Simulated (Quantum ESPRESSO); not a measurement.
## Electric field gradients in TlF (changed cell)

```yaml
crystal:
  lattice:
    - [0.00000, 2.76025, 2.80186]
    - [2.76025, 0.00000, 2.80186]
    - [2.76025, 2.76025, 0.00000]
  atoms:
    - { symbol: Tl, position: [0.00000, 0.00000, 0.00000] }
    - { symbol: F, position: [0.50000, 0.50000, 0.50000] }
```
The cell was made here from a computed Materials Project entry: strained by +1 % along the cube axis and by -0.5 % across it, atoms relaxed (PBE without dispersion, pw.x of a modified build of Quantum ESPRESSO, symmetry kept). The parent is TlF in Fm-3m; whether this form has been observed was not checked. Stability against distortions was not tested.

Computed: field gradients by the PAW reconstruction of the field gradient on a scalar-relativistic PBE ground state (Quantum ESPRESSO, JTH datasets), 22.5 Ha, k-mesh 7×7×7 through Γ.

```tsv
site	site symmetry	Vzz (a.u.)	η_Q	∣C_Q∣ (MHz)
Tl (atom 1)	4/mmm	0.154	0.00	–
F (atom 2)	4/mmm	under 0.02	–	–
```

Principal values are ordered |Vxx| ≤ |Vyy| ≤ |Vzz|, η = (Vxx − Vyy)/Vzz, and C_Q = eQVzz/h is given by its size. Cores are frozen. Tl had no test against all-electron runs. Spin–orbit coupling is left out, a limit on Tl. Static lattice: thermal averaging is not included.
